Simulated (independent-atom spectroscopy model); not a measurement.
# X-ray reflectivity of MoSe₂ / WS₂ / SiO₂

Simulated: specular X-ray reflectivity by Parratt recursion with Névot-Croce roughness and Henke factors; no beam divergence or background; θ is the grazing angle of incidence, not 2θ. Photon energy 6930.3 eV; layers from the top.

```
layer  density (g/cm³)  thickness (nm)  roughness of its top (nm)
MoSe₂             6.07            5.93                       0.41
  WS₂             7.12            3.08                       0.37
 SiO₂              2.2       substrate                       0.49
```

```
θ (°)  log₁₀ R
  0.1    -0.01
 0.15    -0.02
  0.2    -0.04
 0.25    -0.06
  0.3    -0.16
 0.35    -0.26
  0.4    -0.41
 0.45    -0.62
  0.5    -0.91
 0.55    -1.29
  0.6    -1.81
 0.65    -2.65
  0.7    -3.32
 0.75    -2.55
  0.8    -2.27
 0.85    -2.18
  0.9    -2.19
 0.95    -2.27
    1    -2.42
 1.05    -2.65
  1.1    -2.96
 1.15    -3.42
  1.2    -4.09
 1.25    -4.19
  1.3    -3.72
 1.35    -3.47
  1.4    -3.37
 1.45    -3.35
  1.5    -3.41
 1.55    -3.54
  1.6    -3.75
 1.65    -4.03
  1.7    -4.40
 1.75    -4.67
  1.8    -4.54
 1.85    -4.32
  1.9    -4.17
 1.95    -4.10
    2    -4.11
 2.05    -4.18
```

The reflectivity stays below one half from 0.4° on. Away from its ends the grid shows 3 minima deeper than 0.02 in log₁₀ R, and log₁₀ R is -4.2 at 2.05°.
